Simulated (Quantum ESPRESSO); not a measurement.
Cs2HfF6 (P-3m1) under strain

```
CELL_PARAMETERS angstrom
      6.36074     0.00000     0.00000
     -3.18037     5.50856     0.00000
      0.00000     0.00000     4.97032
ATOMIC_POSITIONS crystal
  Cs 0.33333 0.66667 0.70017
  Cs 0.66667 0.33333 0.29983
  Hf 0.00000 0.00000 0.00000
  F  0.84819 0.15181 0.77762
  F  0.15181 0.84819 0.22238
  F  0.84819 0.69638 0.77762
  F  0.15181 0.30362 0.22238
  F  0.30362 0.15181 0.77762
  F  0.69638 0.84819 0.22238
```
The cell was made here from a computed Materials Project entry: atoms relaxed in the unchanged cell (PBE without dispersion, pw.x of a modified build of Quantum ESPRESSO, symmetry kept). The parent is Cs2HfF6 in P-3m1; whether this form has been observed was not checked. Stability against distortions was not tested. The run has no spin polarisation.

The last row's change in full: strained by +2 % along the unique axis and by -1 % across it, atoms relaxed (PBE, pw.x of Quantum ESPRESSO); the other rows go along the same path.

Method: field gradients by PBE PAW (JTH datasets; density from pw.x of Quantum ESPRESSO, gradients reconstructed from it by a script), 22.5 Ha, k-mesh 4×4×5 through Γ. Values are those of the named site's first atom. Cores are frozen. Against all-electron runs on small test molecules, this scheme's |Vzz| missed by −6 to +4 % (−29 % in KF) on F. Cs, Hf had no test against all-electron runs. Spin–orbit coupling is left out, a limit on Cs, Hf.

Unchanged cell: Vzz Cs (a.u.) = -0.083, Vzz Hf (a.u.) = 0.909, Vzz F (a.u.) = 0.277.

How do these values move along the path (axial strain (%): -2, +2)?


```tsv
axial strain (%)	Vzz Cs (a.u.)	Vzz Hf (a.u.)	Vzz F (a.u.)
-2	-0.111	1.058	0.284
0	-0.083	0.909	0.277
+2	-0.042	0.748	0.270
```
